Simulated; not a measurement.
## PbS with a Pb vacancy: which input changes reach the field gradients?

Cell: a supercell of PbS (rock salt type, Fm-3m) built from a structure deposited in the COD (the entry's cell lengths or inner coordinates differ somewhat from later room-temperature determinations), with all atoms left at the host's positions.

Space group Fm-3m (No. 225); a = 17.7945 Å.

```csv
site,Wyckoff,site symmetry,x,y,z
Pb1,48h,m.m2,0.1667,0.1667,0.0000
Pb4,32f,.3m,0.3333,0.1667,0.1667
Pb14,24e,4m.m,0.5000,0.5000,0.3333
S27,32f,.3m,0.1667,0.1667,0.1667
S29,24e,4m.m,0.5000,0.5000,0.1667
S31,48i,m.m2,0.5000,0.3333,0.3333
S40,4b,m-3m,0.5000,0.5000,0.5000
```

One atom of each set is listed; the run and its k-mesh use a cell of 53 atoms with edges of 12.58, 12.58, 12.58 Å.

Reference run. All values are calculated (DFT, PBE, plane waves and PAW, scalar-relativistic, 420 eV cutoff, Γ-centred 2×2×2 k-points, Fermi–Dirac smearing 0.01 eV, cell charge -2), not measured.

It gives V_zz (10²¹ V/m²) Pb14 -9.70 (η 0.00), S29 -4.41 (η 0.00), among others. Each of these runs changes the input as listed (caps on SCF iterations aside):

A. scf.occupations.width: 0.01 → not typed; scf.occupations.method: fermi_dirac → tetrahedron_uncorrected; scf.occupations.method: tetrahedron_uncorrected → fermi_dirac; scf.occupations.width: not typed → 0.3
B. hamiltonian.pseudopotentials: {kind: paw} → {kind: nc, accuracy: standard}

Task: Which of these changes matter for the gradients?

Result: 

```json
{"run": "A", "Pb14 V_zz (η)": "-7.99 (0.00)", "S29 V_zz (η)": "-4.24 (0.00)", "largest change of a gradient tensor, all atoms": "1.71", "note": "converged"}
{"run": "B", "Pb14 V_zz (η)": "–", "S29 V_zz (η)": "–", "largest change of a gradient tensor, all atoms": "–", "note": "refused: output.efg without hamiltonian.pseudopotentials.kind: paw|paw_fr|all_electron or hamiltonian.pseudopotentials.kind: all_electron — the all-electron EFG reconstruction …"}
```

Run A moves a gradient tensor by up to 1.71, on Pb14 (V_zz from -9.70 to -7.99); against its own size the tensor moves most on Pb1 among sites above 0.3 (by 1.25, V_zz from 4.82 to 3.57).

On the reference run: The defect repeats with the cell of 53 atoms, so it feels its images: sites between two images don't show the values beside a lone defect, and zeros or small values of η there can come from the images' arrangement. A uniform background compensates the cell's charge. Spin–orbit coupling is left out, which by the program's warning shifts gradients at and beside heavy atoms such as Pb by some per cent, and by up to a factor of two. With a gap of 0.4 eV on this mesh, small gradients can still move by 0.1 × 10²¹ V/m² or more as the k-mesh gets denser. The neighbours have not yet relaxed around the defect (largest force 0.50 eV/Å), so a real crystal will differ.
